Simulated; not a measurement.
A starting guess for Re:

```yaml
crystal:
  lattice:
    - [0.00000, 2.85770, 2.85770]
    - [2.85770, 0.00000, 2.85770]
    - [2.85770, 2.85770, 0.00000]
  atoms:
    - { symbol: Re, position: [0.00000, 0.00000, 0.00000] }
    - { symbol: Re, position: [0.25000, 0.25000, 0.25000] }
```

### Question
What pressure does PBE in a plane-wave PAW code find here?

### Answer
-5.5 GPa.

### Question
Cell and atoms are relaxed under the start's symmetry. What changes?

### Answer
The volume shrinks by 3.3 % and the energy changes by -14 meV/atom; space group Fd-3m. Structure at the end of this first relaxation, on a coarse k-mesh:
```yaml
crystal:
  lattice:
    - [0.00000, 2.82612, 2.82612]
    - [2.82612, 0.00000, 2.82612]
    - [2.82612, 2.82612, 0.00000]
  atoms:
    - { symbol: Re, position: [0.00000, 0.00000, 0.00000] }
    - { symbol: Re, position: [0.25000, 0.25000, 0.25000] }
```

The start of the workflow was typed in or built on a structure type; neither database checked (COD, Materials Project) lists it. It is not the phase usual at ambient conditions (space group No. 194). The PBE relaxation kept the symmetry of its start; whether a distortion lowers the energy is not shown. The run is not spin-polarised. Spin–orbit coupling is left out wherever it is not named.

Potentials: the later of the program's two PAW sets.
